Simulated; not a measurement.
MgTe:
```yaml
crystal:
  lattice:
    - [4.57356, 0.00000, 0.00000]
    - [-2.28678, 3.96082, 0.00000]
    - [0.00000, 0.00000, 22.38806]
  atoms:
    - { symbol: Mg, position: [0.00000, 0.00000, 0.99967] }
    - { symbol: Mg, position: [0.00000, 0.00000, 0.49967] }
    - { symbol: Mg, position: [0.66667, 0.33333, 0.83327] }
    - { symbol: Mg, position: [0.33333, 0.66667, 0.33327] }
    - { symbol: Mg, position: [0.66667, 0.33333, 0.16659] }
    - { symbol: Mg, position: [0.33333, 0.66667, 0.66659] }
    - { symbol: Te, position: [0.00000, 0.00000, 0.87455] }
    - { symbol: Te, position: [0.00000, 0.00000, 0.37455] }
    - { symbol: Te, position: [0.66667, 0.33333, 0.70814] }
    - { symbol: Te, position: [0.33333, 0.66667, 0.20814] }
    - { symbol: Te, position: [0.66667, 0.33333, 0.04148] }
    - { symbol: Te, position: [0.33333, 0.66667, 0.54148] }
```

Relaxed with r²SCAN. Special points in fractions of this cell's reciprocal vectors: Γ (0.000, 0.000, 0.000); M (0.500, 0.000, 0.000); K (0.333, 0.333, 0.000); A (0.000, 0.000, 0.500); L (0.500, 0.000, 0.500); H (0.333, 0.333, 0.500).

### Question
List the band energies nearest the valence-band maximum at these points for r²SCAN (plane waves, PAW).

### Answer
In eV from the valence-band maximum; about four levels below and three above (degenerate sets whole), none deeper than 8.9 eV; points with the same levels are listed once.

| k | below | above |
|---|---|---|
| Γ | -0.11 -0.11 0.00 0.00 0.00 | 3.12 3.75 3.88 |
| M | -0.66 -0.65 -0.56 -0.43 | 3.43 3.52 3.79 |
| K | -1.04 -0.80 -0.75 -0.75 | 4.17 4.17 4.20 |
| A | -0.03 -0.03 -0.03 -0.03 | 3.46 3.46 3.80 3.80 |
| L | -0.64 -0.64 -0.49 -0.49 | 3.43 3.43 3.89 3.89 |
| H | -0.91 -0.91 -0.78 -0.78 | 4.29 4.29 4.46 4.46 |

Space group P6_3mc. A made-up cell: these elements were put on the sites of a structure type; the Crystallography Open Database files this formula in space group No. 186, but the cells were not matched. Its standing as an ambient phase is unchecked. Symmetry was held in the r²SCAN relaxation; its stability against distortions is not shown here. Scalar-relativistic: spin–orbit coupling is off unless named, which matters more the heavier the elements.

Potentials: the later of the program's two PAW sets.
